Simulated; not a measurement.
Relaxed VN (rock salt):

```
VN
1.0
    0.00000     2.05840     2.05840
    2.05840     0.00000     2.05840
    2.05840     2.05840     0.00000
N V
1 1
Direct
  0.00000   0.00000   0.00000
  0.50000   0.50000   0.50000
```

In this cell atom 2 (V, nearest neighbour N at 2.058 Å; its periodic images, 2.9 Å or more away, move with it) is moved by s towards the nearest neighbour, unit vector (-1.000, 0.000, 0.000); all other atoms and the cell stay fixed.

Method: PBE (plane waves to 420 eV, PAW, scalar-relativistic). k mesh 16×16×16 (Γ-centred), Fermi-Dirac smearing 0.05 eV. E stands for the smeared free energy. Left out: 2 of 11 points, with atoms too close for the PAW data. With partly filled bands, energies and forces of such displacements shift with the k mesh and the smearing. VN is run without spin polarisation. VN was relaxed with its symmetry unable to fall. ΔE is measured from the undisplaced structure. The last digit holds for this mesh only.

| s (Å) | ΔE (meV/cell) |
|---|---|
| -0.328 | 442.9 |
| -0.246 | withheld |
| -0.164 | 81.7 |
| -0.082 | 17.8 |
| 0.000 | 0.0 |
| 0.082 | 17.8 |
| 0.164 | 81.7 |
| 0.246 | withheld |
| 0.328 | 442.9 |

Task: Fit an even polynomial form (powers 2, 4, 6) to the given rows and predict ΔE at s = 0.246.

Result: Least squares on the 7 given rows: ΔE = (2506)·s² + (21350)·s⁴ + (-59280)·s⁶, in meV/cell with s in Å; root-mean-square residual 0.00 meV/cell. At 0.246 the fit gives 216.7 meV/cell; the calculation gives 212.6 meV/cell, so the interpolation is off by 4.1 (+1.9 %). The quadratic term alone would give 151.7 meV/cell.

(For displaced atoms, the force is minus the slope of the energy, and its curvature is a force constant, which sets phonon frequencies.)
